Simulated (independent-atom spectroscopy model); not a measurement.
**Neutron scattering length density of AlSbO₃**

Material: AlSbO₃, density 4.024 g/cm³ (from a DFT-relaxed cell). Calculated from tabulated bound coherent scattering lengths (real part) and cross sections, with absorption scaled as 1/v; nuclear scattering only.

Wavelength 2.5 Å.

* Scattering length density: 3.26 × 10⁻⁶ Å⁻²
* Critical q: 0.0128 Å⁻¹
* Absorption coefficient: 0.0881 cm⁻¹
* Incoherent coefficient: 0.000101 cm⁻¹
* N × coherent cross section (no crystal structure): 0.223 cm⁻¹
* 1/e length, absorption and incoherent: 113 mm
* X-ray scattering length density at Cu Kα (rₑNΣf₁, Henke): 30.7 × 10⁻⁶ Å⁻²
